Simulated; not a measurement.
RaS (rocksalt structure)

Computed with an electronic-structure code (plane waves, PAW, 600 eV cutoff): HSE06, scalar-relativistic, no spin polarisation, Γ-centred 4×4×4 mesh, 0.05 eV Gaussian smearing; PAW files: the program's generated set soft_2.

```cif
data_structure
_symmetry_space_group_name_H-M 'Fm-3m'
_symmetry_Int_Tables_number 225
_cell_length_a 6.5999
_cell_length_b 6.5999
_cell_length_c 6.5999
_cell_angle_alpha 90.000
_cell_angle_beta 90.000
_cell_angle_gamma 90.000
_cell_volume 287.48
loop_
_atom_site_label
_atom_site_type_symbol
_atom_site_symmetry_multiplicity
_atom_site_Wyckoff_symbol
_atom_site_fract_x
_atom_site_fract_y
_atom_site_fract_z
_atom_site_occupancy
Ra1 Ra 4 b 0.50000 0.00000 0.00000 1
S1 S 4 a 0.00000 0.00000 0.00000 1
```

The structure was built from a prototype; whether the compound forms in it isn't claimed.

The volume is at zero pressure for this level.

The run used a cell of 2 atoms; the mesh refers to it.

```json
{"Volume": "35.93 Å³/atom", "Pressure derivative B0′": "4.5"}
```

Q: Estimate the band gap at this level of theory (HSE06).

A: 3.32 eV.

Q: Fill in the bulk modulus (Birch–Murnaghan) (HSE06).

A: 41 GPa.

Formal charges Ra²⁺, S²⁻ balance and leave closed shells on every ion, so a band insulator is expected, and the gap is 3.32 eV.

These numbers lack spin–orbit coupling. Pressures of hybrids are less tightly converged.

Run times: 5 of the runs behind this (HSE06 single point; inputs of 2 atoms) needed 69 s to 8.3 min of wall time each (median 76 s), on 4 threads (processor not recorded). The program was a development build.
